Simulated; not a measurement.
input.yaml

```yaml
crystal:
  lattice:
    - [-2.2635770548, 2.2635770548, 4.0331409609]
    - [2.2635770548, -2.2635770548, 4.0331409609]
    - [2.2635770548, 2.2635770548, -4.0331409609]
  atoms:
    - { symbol: Cs, position: [0.5, 0.5, 0.0] }
    - { symbol: Tl, position: [0.0, 0.0, 0.0] }
    - { symbol: Pd, position: [0.75, 0.25, 0.5] }
    - { symbol: Pd, position: [0.25, 0.75, 0.5] }
basis:
  ecutwfc: 420
kpoints:
  mp_grid: { grid: [14, 14, 14] }
hamiltonian:
  xc: pbe
scf:
  occupations: { method: gaussian, width: 0.1 }
output:
  forces: true
  stress: true
  eigenvalues: true
```

Launched with
```bash
dft run input.yaml --threads 1 --pin off --max-ram 1331MiB --backend cpu --events-out ev --progress --plain --runs-dir out
```

The calculation used DFT PBE, scalar-relativistic, plane waves, PAW.

Part of what the program printed, abridged:

```
Pseudopotentials: kind: paw
Pseudopotential: Cs, paw, valence charge 9, recommended cutoff 420 eV (normal)
Pseudopotential: Tl, paw, valence charge 13, recommended cutoff 420 eV (normal)
Pseudopotential: Pd, paw, valence charge 18, recommended cutoff 420 eV (normal)
Functional definition: PBE
Crystal: 4 atoms, lattice volume = 82.660 Å³
Basis set: ecut = 420 eV, 1645 PW (Γ), exchange–correlation on 72×72×72 points (8 copies of the dense FFT grid, shifted against one another)
Bands: 35, of which v1, the nominal top of the filled ones, is band 29 counted from 1 (28 counted from 0)
Symmetry: 16 space group operations
Space group: I4/mmm (ITA 139), of the structure as read, at distance tolerance 4.4e-5 Å
k-points: 244 of 2744
Initial density: superposition of atomic densities (neutral atoms: chi_scale 0, normalization atom), corrected by the library's trained network
Initial wavefunctions: pseudopotential atomic-orbital guess
Functional: x = pbe(κ = 0.804, μ = 0.21951497), c = pbe(β = 0.06672455)
SCF iter   1: F=—  HF=-31058.725769 eV  |F-HF|=—  |Δ(HF+E_count)|=         —  Δρ=3.44e-3  dr2=1.03e-2  ethr=1.77e-3  ⟨swp⟩=6.0  Hψ=34239  notcnv=0
SCF iter   2: F=—  HF=-31058.729053 eV  |F-HF|=—  |Δ(HF+E_count)|=   3.28e-3  Δρ=2.13e-3  dr2=4.76e-3  ethr=1.77e-5  ⟨swp⟩=2.0  Hψ=12055  notcnv=0
SCF iter   3: F=—  HF=-31058.729295 eV  |F-HF|=—  |Δ(HF+E_count)|=   2.42e-4  Δρ=8.48e-4  dr2=9.69e-4  ethr=8.21e-6  ⟨swp⟩=2.1  Hψ=12179  notcnv=0
SCF iter   4: F=—  HF=-31058.729106 eV  |F-HF|=—  |Δ(HF+E_count)|=   1.89e-4  Δρ=3.20e-4  dr2=1.52e-4  ethr=1.67e-6  ⟨swp⟩=2.4  Hψ=13682  notcnv=0
SCF iter   5: F=—  HF=-31058.729084 eV  |F-HF|=—  |Δ(HF+E_count)|=   2.22e-5  Δρ=7.34e-5  dr2=7.82e-6  ethr=2.61e-7  ⟨swp⟩=2.2  Hψ=11440  notcnv=0
SCF iter   6: F=—  HF=-31058.729086 eV  |F-HF|=—  |Δ(HF+E_count)|=   2.58e-6  Δρ=2.03e-5  dr2=5.31e-7  ethr=1.35e-8  ⟨swp⟩=2.2  Hψ=12382  notcnv=0
SCF iter   7: F=-31058.729086 eV  HF=-31058.729086 eV  |F-HF|=3.20e-8  |Δ(HF+E_count)|=   5.26e-9  Δρ=5.44e-6  dr2=4.30e-8  ethr=1.72e-10  ⟨swp⟩=8.1  Hψ=36119  notcnv=0
SCF 1 converged in 7 iterations: F = -31058.729086 eV  dr2 = 4.30e-8
SCF converged after 7 iterations
Free energy (F): -31058.729086 eV
Harris-Foulkes:  -31058.729086 eV  (|F-HF|=3.20e-8)
Internal energy: -31058.724164 eV  (E = F + TS)
E sigma→0 (E₀):  -31058.726625 eV
Entropy (-TS):   -0.004923 eV (-1.231 meV/atom)
Fermi energy:    15.317056 eV
--- Per-component energies (eV) ---
  E_band       = -331.406663
  E_kinetic    = 1520.924843
  E_local      = -5586.729707  (includes V_loc(G=0)·N_el)
  E_nonlocal   = 786.352142
  E_hartree    = 2302.894679
  E_xc         = -746.369373
  E_vxc        = -697.488547  (∫ρ·V_xc dr)
  E_paw        = -22736.566131  (= ΣΔE_a)
  E_vpaw       = -960.241736  (= ΣTr[D̂ρ^β])
  E_aug_tail   = 0.000452  (compensation charges beyond the density's cutoff)
  E_ewald      = -6599.231067
  E_smearing   = -0.004923  (= −TS)
--- Forces (eV/Å), atoms counted from 1 ---
  atom   1  Cs     0.00000000     0.00000000     0.00000000
  atom   2  Tl     0.00000000     0.00000000     0.00000000
  atom   3  Pd     0.00000000     0.00000000     0.00000000
  atom   4  Pd     0.00000000     0.00000000     0.00000000
--- Stress (GPa, compression-positive) ---
       14.336209       0.000000       0.000000
        0.000000      14.336209       0.000000
        0.000000       0.000000      10.074562
  P = ⅓ Tr σ = 12.9157 GPa (129.157 kbar)
--- Band table (eV; the first three rows and the last of 244) ---
  k-point 0: bands = ["-68.7594", "-68.7552", "-34.5778", "-34.5726", "-34.5389", "-34.5389", "-34.5024", "-34.5024", "-6.7226", "3.4193", "3.4269", "3.6211", "3.6211", "3.6704", "5.8824", "5.8824", "6.0757", "7.5745", "11.6854", "11.7847", "12.0496", "12.9324", "12.9324", "13.0871", "13.0871", "13.2846", "13.5692", "14.1504", "16.8775", "17.2264", "17.4331", "17.4331", "18.1434", "19.1647", "19.1647"]
  k-point 1: bands = ["-68.7593", "-68.7553", "-34.5776", "-34.5728", "-34.5390", "-34.5369", "-34.5044", "-34.5022", "-6.7155", "3.3855", "3.4293", "3.6185", "3.6193", "3.6598", "5.7505", "5.8729", "6.0781", "7.8995", "11.7157", "11.7928", "12.0384", "12.8495", "12.9176", "13.0850", "13.1448", "13.2750", "13.5728", "14.0281", "16.7449", "16.7978", "17.0748", "17.1827", "18.7692", "18.9207", "19.4974"]
  k-point 2: bands = ["-68.7590", "-68.7556", "-34.5771", "-34.5733", "-34.5396", "-34.5314", "-34.5100", "-34.5018", "-6.6963", "3.2988", "3.4375", "3.6111", "3.6157", "3.6474", "5.5469", "5.8435", "6.0822", "8.5990", "11.7478", "11.7997", "12.0166", "12.6859", "12.8843", "13.0744", "13.2316", "13.2836", "13.5565", "13.7149", "16.0945", "16.5640", "16.6234", "16.7861", "18.4286", "20.0660", "20.2838"]
  k-point 243: bands = ["-68.7593", "-68.7552", "-34.5802", "-34.5706", "-34.5390", "-34.5390", "-34.5022", "-34.5022", "-6.6671", "3.3796", "3.4385", "3.6162", "3.6162", "3.7187", "5.4047", "6.0005", "6.0005", "8.0632", "11.7859", "12.2024", "12.2789", "12.3269", "12.3269", "12.8149", "12.8795", "12.8795", "13.5780", "14.0957", "14.1455", "17.3337", "17.8858", "17.8858", "21.2449", "22.0885", "22.3568"]
```

Self-consistency was reached.

Spin–orbit coupling is left out, which can shift energies with elements as heavy as these.

Cost: the PBE single point behind this (4 atoms in its input) took 18 s of wall time on one thread (processor not recorded). The program was a development build.
